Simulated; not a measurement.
A: CoO (rock salt), a = b = c = 4.2478 Å, α = β = γ = 90.00°
B: Mg$_{2}$Si (antifluorite type, space group Fm-3m), a = 6.3647 Å, b = 6.3647 Å, c = 6.3647 Å, α = 90.00°, β = 90.00°, γ = 90.00°
C: CsSnBr3 (cubic perovskite), a = b = c = 5.896 Å, α = β = γ = 90.00°
D: Cs2SnI6 (K2PtCl6 type, space group Fm-3m), a = b = c = 12.033 Å, α = β = γ = 90.00°

Scan: energy against volume (even scaling of the relaxed cell, symmetry kept). One method and one kind of scan serve all of them; meshes and ranges differ. All were relaxed with their symmetry unable to fall. CoO is run spin-polarised and with no Hubbard U; the real compound is an antiferromagnetic insulator, a state that this run doesn't describe. CsSnBr3 is run in its cubic perovskite phase, which it takes around room temperature and above; on cooling it distorts. Relaxed CoO ends ferromagnetic. Spin-orbit coupling is left out. The relaxed volume of Cs2SnI6 is well above the measured one; the method has no dispersion term. Other magnetic orders were not checked, so this need not be the ground state. (This holds for the magnetic or f-shell members.)

Problem. Rank these by bulk modulus (fitted) (highest first), as PBE (plane waves to 420 eV, PAW, scalar-relativistic) gives it.

Solution. A (165 GPa), B (54.0 GPa), C (19.2 GPa), D (7.0 GPa)

(A scan under strain: stresses follow from slopes of the energy per volume, elastic moduli from its curvatures.)
